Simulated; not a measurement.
Ba2CdB2O6:
```
Ba2CdB2O6
1.0
    4.84794     2.68747     0.00000
   -4.84794     2.68747     0.00000
   -3.14664     0.00000     5.76128
Ba Cd B O
2 1 2 6
Cartesian
  1.82216   2.68747   1.80196
 -4.96880   2.68747   3.95932
  0.00000   0.00000   0.00000
 -1.34308   2.68747   1.38792
 -1.80356   2.68747   4.37336
 -0.65472   3.88104   1.57856
 -2.49192   1.49390   4.18272
 -2.49192   3.88104   4.18272
 -0.65472   1.49390   1.57856
 -2.66161   2.68747   0.99617
 -0.48503   2.68747   4.76511
```

Relaxed with r²SCAN.

Q: Give charges and volumes of the independent atoms from Bader basins, with the unnamed program at the r²SCAN level (PAW).

A: 

```
atom  Bader charge (e)  Bader volume (Å³)
----  ----------------  -----------------
Ba1              +1.62               22.7
Cd3              +1.37               14.0
B4               +2.39                1.6
O6               -1.55               14.3
O10              -1.58               15.2
```

Space group C2/m. The workflow started from a Materials Project entry (that database holds measured and hypothetical structures alike); the Crystallography Open Database copy checked does not list it. Whether it is the stable phase at ambient conditions was not checked. Symmetry was held in the r²SCAN relaxation; whether a distortion lowers the energy is not shown. Spin–orbit coupling is left out wherever it is not named.

Potentials: the later of the program's two PAW sets.
